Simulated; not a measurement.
SiO2:
```cif
data_O8Si4
_chemical_formula_sum 'Si4 O8'
_space_group_name_H-M_alt 'P41212'
_space_group_IT_number 92
_space_group_name_Hall 'P 4abw 2nw'
_cell_length_a 5.03058
_cell_length_b 5.03058
_cell_length_c 7.01384
_cell_angle_alpha 90.000
_cell_angle_beta 90.000
_cell_angle_gamma 90.000
loop_
_atom_site_label
_atom_site_type_symbol
_atom_site_symmetry_multiplicity
_atom_site_Wyckoff_symbol
_atom_site_fract_x
_atom_site_fract_y
_atom_site_fract_z
_atom_site_occupancy
Si1 Si 4 a 0.29770 0.29770 0.00000 1
O1 O 8 b 0.23973 0.10114 0.17794 1
```

Relaxed at zero pressure with PBEsol (plane waves, PAW).

**Question.** The volume is lowered by 6 % and shape and atoms relax at that volume. What pressure results, and how do the axes share the change?

**Answer.** 0.9 GPa; a -1.8 %, b -1.8 %, c -2.4 %; the energy rises by 2 meV/atom.

**Question.** The gap sampled on the k-mesh is 5.57 eV before. And after?

**Answer.** 5.63 eV.

**Question.** Give the new structure.

**Answer.** 
Space group P4₁2₁2 (No. 92); a = b = 4.938 Å, c = 6.842 Å, α = β = γ = 90.00°

| atom | site | symmetry | x | y | z |
|---|---|---|---|---|---|
| Si | 4a | ..2 | 0.3077 | 0.3077 | 0.0000 |
| O | 8b | 1 | 0.2356 | 0.1211 | 0.1876 |

The phase is kept; no other phase was compared at this pressure.

Space group P4_12_12. The cell was relaxed with PBEsol under the symmetry of its start; of distortions, only those at the zone centre were tested.

Potentials: the later of the program's two PAW sets.
